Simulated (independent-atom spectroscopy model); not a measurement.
## Ion backscattering of Mo₂Se₃S

Material: Mo₂Se₃S, density 4.525 g/cm³ (from a DFT-relaxed cell). Calculated for a thin film: kinematic factor at the mean atomic weight, Rutherford cross section in the laboratory frame with L'Ecuyer screening, area = atoms × cross section. Energy loss, isotope splitting and nuclear resonances are left out, resolution is ideal, and atoms about as light as the ion give no peak.

Conditions: 1 MeV ⁴He ions, scattering angle 170°.

```
energy (keV)  assignment  relative intensity  kinematic factor  cross section (b/sr)
         608           S                 7.1            0.6076                  1.30
         818          Se                98.5            0.8176                  5.99
         847          Mo               100.0            0.8473                  9.11
```
